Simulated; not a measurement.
**How far is PAW off for Th?**

```xyz
1
Lattice="-2.0186 2.0186 2.0186 2.0186 -2.0186 2.0186 2.0186 2.0186 -2.0186" Properties=species:S:1:pos:R:3 pbc="T T T"
Th    0.0000    0.0000    0.0000
```

Structure from Materials Project entry mp-11343 (possibly hypothetical), not relaxed further.

No spin–orbit coupling, which matters for the heavy atoms here.

All numbers are computed: DFT, LDA, PAW with the program's default frozen-core files, scalar-relativistic; DFT, LDA, all-electron LAPW, scalar-relativistic.

For PAW: a Γ-centred 13×13×13 k mesh, Fermi–Dirac smearing of 0.05 eV, cutoff 420 eV, no spin polarisation; the PAW files were made with PBE, and the program remakes their frozen cores for this functional. LAPW targets a basis error of 0.5 meV/atom. The runs share mesh, smearing and spin set-up. Plane-wave (PAW) pressures include the program's estimate of the Pulay term.

Stress and pressure are positive in compression.

Levels count from the Fermi level.

| quantity | PAW | LAPW |
| --- | --- | --- |
| pressure (GPa) | -5.54 | ? |
| highest filled level at Γ (eV) | -4.681 | -4.682 |
| lowest empty level at Γ (eV) | ? | 1.069 |
| highest filled level at P (eV) | -17.557 | -17.555 |
| lowest empty level at P (eV) | 0.550 | 0.550 |
| highest filled level at N (eV) | -0.806 | -0.810 |
| lowest empty level at N (eV) | ? | 1.125 |

Task: Fill in "PAW" for the row "lowest empty level at Γ (eV)".

Result: 1.060.

Task: What belongs in the row "pressure (GPa)", column "LAPW"?

Result: -5.48.

Task: What belongs in the row "lowest empty level at N (eV)", column "PAW"?

Result: 1.116.

Of two timed runs behind this, the shorter took 4.4 s of wall time and the longer 8.1 s, on one thread (processor not recorded). The program was a development build.
